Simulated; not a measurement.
RbAu:
```cif
data_AuRb
_chemical_formula_sum 'Rb1 Au1'
_space_group_name_H-M_alt 'P 1'
_space_group_IT_number 1
_cell_length_a 4.09622
_cell_length_b 4.09622
_cell_length_c 4.09622
_cell_angle_alpha 90.000
_cell_angle_beta 90.000
_cell_angle_gamma 90.000
loop_
_space_group_symop_operation_xyz
  'x, y, z'
loop_
_atom_site_label
_atom_site_type_symbol
_atom_site_fract_x
_atom_site_fract_y
_atom_site_fract_z
_atom_site_occupancy
Rb1 Rb 0.50000 0.50000 0.50000 1
Au1 Au 0.00000 0.00000 0.00000 1
```

Relaxed with r²SCAN. Independent-particle spectrum: no excitons, no local fields, no scissors shift; 0.1 eV broadening; ε₁ of the summed bands alone.

**Question.** Tabulate the dielectric function from the unnamed program at the r²SCAN level (PAW).

**Answer.** 

| E (eV) | ε₁ xx | ε₂ xx |
|---|---|---|
| 0.0 | 6.13 | 0.00 |
| 0.3 | 6.17 | 0.00 |
| 0.6 | 6.27 | 0.00 |
| 0.9 | 6.47 | 0.00 |
| 1.2 | 6.78 | 0.00 |
| 1.5 | 7.30 | 0.00 |
| 1.8 | 8.32 | 0.02 |
| 2.1 | 10.19 | 1.24 |
| 2.4 | 10.02 | 4.24 |
| 2.7 | 9.08 | 5.61 |
| 3.0 | 8.49 | 6.89 |
| 3.3 | 8.07 | 9.50 |
| 3.6 | 2.84 | 10.90 |
| 3.9 | 0.39 | 9.14 |
| 4.2 | -1.52 | 6.13 |
| 4.5 | -0.30 | 4.73 |
| 4.8 | -0.06 | 4.57 |
| 5.1 | -0.71 | 4.32 |
| 5.4 | -0.96 | 3.37 |
| 5.7 | -0.66 | 2.52 |
| 6.0 | -0.28 | 2.09 |
| 6.3 | 0.01 | 1.84 |
| 6.6 | 0.27 | 1.65 |
| 6.9 | 0.60 | 1.56 |
| 7.2 | 0.77 | 1.75 |
| 7.5 | 0.64 | 1.67 |
| 7.8 | 0.94 | 1.44 |
| 8.1 | 1.30 | 2.28 |
| 8.4 | 0.34 | 2.66 |
| 8.7 | -0.34 | 2.09 |
| 9.0 | -0.45 | 1.24 |
| 9.3 | -0.23 | 0.76 |
| 9.6 | 0.15 | 0.44 |
| 9.9 | 0.49 | 0.37 |
| 10.2 | 0.74 | 0.36 |
| 10.5 | 0.94 | 0.41 |
| 10.8 | 1.01 | 0.50 |
| 11.1 | 1.07 | 0.53 |
| 11.4 | 1.16 | 0.42 |
| 11.7 | 1.34 | 0.56 |
| 12.0 | 1.16 | 0.56 |

**Question.** From ε at 3.9 eV (xx: 0.39 + 9.14i), find n, k, the normal reflectivity and the absorption coefficient.

**Answer.** n = 2.18, k = 2.093, R = 40 %, α = 2kE/ħc = 830000 cm⁻¹.

With all bands, ε∞ without local fields is 6.29. DFPT, with local fields, gives 5.40.

Space group Pm-3m (CsCl type). The workflow started from a Materials Project entry (that database holds measured and hypothetical structures alike); the Crystallography Open Database files this formula in space group No. 221, but the cells were not matched. Whether it is the stable phase at ambient conditions was not checked. The cell was relaxed with r²SCAN under the symmetry of its start; phonons on a q-mesh show no instability. Scalar-relativistic: spin–orbit coupling is off unless named, which matters more the heavier the elements.

Potentials: the later of the program's two PAW sets.
